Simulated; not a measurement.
**CmP (PbO-type structure)**

Level of theory: DFT, PBE+U (U_eff = 4 eV on Cm 5f), scalar-relativistic, collinear spin; plane waves to 420 eV with PAW datasets, 6×6×8 k-mesh, Gaussian smearing of 0.05 eV; PAW files: the program's generated set soft_2.

```cif
data_structure
_symmetry_space_group_name_H-M 'P4/nmm:1'
_symmetry_Int_Tables_number 129
_cell_length_a 5.3370
_cell_length_b 5.3370
_cell_length_c 4.1842
_cell_angle_alpha 90.000
_cell_angle_beta 90.000
_cell_angle_gamma 90.000
_cell_volume 119.18
loop_
_atom_site_label
_atom_site_type_symbol
_atom_site_symmetry_multiplicity
_atom_site_Wyckoff_symbol
_atom_site_fract_x
_atom_site_fract_y
_atom_site_fract_z
_atom_site_occupancy
Cm1 Cm 2 c 0.50000 0.00000 0.23780 1
P1 P 2 a 0.00000 0.00000 0.00000 1
```

This is a trial structure: such lanthanide and actinide compounds mostly take the rock-salt structure.

Magnetic state: ferromagnetic, site spin moments Cm 6.80; P -0.15 μB.

The pressure at this geometry is -4.9 GPa.

**Question.** Which orbitals carry the states at the Fermi level, and how many states are there?

**Answer.** Within 0.1 eV of it: Cm 6d 50 %, P 3p 35 %, Cm 7s 11 % (shares among the projected shells; no valence p shell of Cm is among them). The Fermi level sits on a steep edge: the density of states is 0.3, 0.3 and 0.8 states/eV per cell at −0.1, 0 and +0.1 eV.

Density of states (tetrahedra, averaged over 0.4 eV; states/eV per cell of 4 atoms; energy in eV from the Fermi level):

```csv
E (eV),DOS
-6.05,19.5
-5.65,15.5
-5.25,0.0
-4.85,0.0
-4.45,0.3
-4.05,1.3
-3.65,2.7
-3.25,2.4
-2.85,3.6
-2.45,5.9
-2.05,5.0
-1.65,3.6
-1.25,2.3
-0.85,2.0
-0.45,1.0
-0.05,0.4
0.35,1.6
0.75,3.0
1.15,4.6
1.55,5.8
1.95,24.4
2.35,11.0
2.75,6.7
3.15,4.5
3.55,4.5
3.95,3.6
4.35,3.0
4.75,3.8
5.15,3.7
5.55,4.0
5.95,4.2
```

Formal charges Cm³⁺, P³⁻ leave Cm³⁺ with an open 5f⁷ shell. The run still finds no gap: within 0.1 eV of the Fermi level the projected states are 50 % Cm 6d, 35 % P 3p, 11 % Cm 7s.

Hund's first rule gives Cm³⁺ with 7 f electrons 7 unpaired spins, a spin moment of 7 μB; the run has 6.80 μB on Cm (atomic spheres) and 7.08 f electrons on orthogonalised orbitals. The moment is close to the ion's, so in this run the shell is localised and nearly fully polarised.

No spin–orbit coupling, a notable omission for heavy elements. The run wasn't fully tested for a lower electronic state. Site moments are of spin, integrated over atomic spheres. The moments were started parallel, and the real magnetic order may be another.

The run behind this (4 atoms in its input, 2 SCF iterations) took 2.6 min of wall time on 2 threads (processor not recorded). The program was a development build.
